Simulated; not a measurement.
Relaxed SnS₂ (CdI2 type):

```xyz
6
Lattice="7.3389 0.0000 0.0000 -1.8347 3.1778 0.0000 0.0000 0.0000 5.8076" Properties=species:S:1:pos:R:3 pbc="T T T"
Sn     0.0000     0.0000     0.0000
Sn     3.6695     0.0000     0.0000
S      0.0000     2.1186     1.4783
S      3.6695     2.1186     1.4783
S      1.8347     1.0593     4.3293
S      5.5042     1.0593     4.3293
```

These are PBE-D3(BJ) (plane waves to 420 eV, PAW, scalar-relativistic) values and carry that method's errors. k mesh 4×8×5 (Γ-centred), Fermi-Dirac smearing 0.05 eV. As the smearing reaches across the gap at some points, energies and forces of such displacements shift with the k mesh and the smearing. SnS2 was relaxed with its symmetry unable to fall. The PAW data are the program's earlier set.

One atom of the cell was then moved (with its periodic images), all else fixed, and the forces (eV/Å) came out as:

```json
[
 {"atom": "Sn1", "Fx": "4.443", "Fy": "1.820", "Fz": "-4.238"},
 {"atom": "Sn2", "Fx": "-1.060", "Fy": "-0.529", "Fz": "-2.107"},
 {"atom": "S3", "Fx": "-0.236", "Fy": "0.630", "Fz": "0.928"},
 {"atom": "S4", "Fx": "-3.068", "Fy": "-2.089", "Fz": "3.361"},
 {"atom": "S5", "Fx": "-0.002", "Fy": "0.010", "Fz": "0.941"},
 {"atom": "S6", "Fx": "-0.076", "Fy": "0.159", "Fz": "1.115"}
]
```

Problem. Which atom was moved, and by which vector (Å)?

Solution. Sn1, by (-0.33, 0.00, 0.33), 0.46 Å in all.

(A displaced cell: forces are minus the slopes of the energy, force constants its curvatures, and phonons follow from these.)
